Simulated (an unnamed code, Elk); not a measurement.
## Core holes on Mo in MoPt2

```yaml
crystal:
  lattice:
    - [-1.37400, 1.95750, 4.11900]
    - [1.37400, -1.95750, 4.11900]
    - [2.74800, 3.91500, -8.23800]
  atoms:
    - { symbol: Mo, position: [0.00000, 0.00000, 0.00000] }
    - { symbol: Mo, position: [0.00000, 0.00000, 0.50000] }
    - { symbol: Pt, position: [0.64700, 0.64700, 0.00000] }
    - { symbol: Pt, position: [0.64700, 0.64700, 0.50000] }
    - { symbol: Pt, position: [0.35300, 0.35300, 0.00000] }
    - { symbol: Pt, position: [0.35300, 0.35300, 0.50000] }
```

The cell is entry 1538693 of the Crystallography Open Database, unrelaxed.

Computed with Elk 11.2.3 (with local patches); functional PBEsol, scalar-relativistic. Settings: a Γ-centred 10×10×10 k mesh, Fermi–Dirac smearing of 0.082 eV, R·Kmax = 7, lmax = 8, sphere radii Mo 2.01, Pt 2.17 bohr, no spin polarisation. Methods: all-electron APW+lo with Dirac cores.

Spin–orbit coupling is left out of the bands (the Dirac cores keep it), which matters for the heavy atoms. Elk's basis wasn't converged run by run.

Part or all of an electron is taken from a core state of atom 1 (Mo) and put into the lowest empty bands, so the cell stays neutral. The hole repeats at 4.8 Å and is shared by both spins, which makes its energy higher than that of a spin-polarised hole, most of all for deep s shells.

PAW puts the pressure of this cell at 11.35 GPa.

```csv
hole,ground-state level below the Fermi level (eV),ΔE per electron (eV),level below the new Fermi level (eV),valence charge drawn into the sphere (e)
0.50 in 3d5/2,216.94,?,226.82,?
1.00 in 3d5/2,216.94,226.79,236.61,1.136
```

(1) Fill in "valence charge drawn into the sphere (e)" for the row "0.50 in 3d5/2".

(2) Give the missing entry: row "0.50 in 3d5/2", column "ΔE per electron (eV)".

(3) Which two entries should agree by Slater's transition-state argument, and do they?

(4) What does the unnamed code give on PAW files with a hole dataset, in the same cell and mesh (cutoff 420 eV, files made under PBE, valence without spin)?

## Answers

(1) 0.560.

(2) 221.88.

(3) The level at half a hole and the energy of the whole hole: 226.82 against 226.79 eV, a difference of 0.03 eV. The whole hole costs 9.8 eV more than the depth of the ground-state level.

(4) 3d 227.37 eV. For p, d and f shells these are weighted means of the spin–orbit lines, which lie above the line of higher j. 

Wall times with 6 atoms in the input: unnamed code, 97 s, on 2 threads of Intel Xeon Platinum 8259CL (Skylake/Cascade Lake). The hosts were shared, and the unnamed code was a development build.
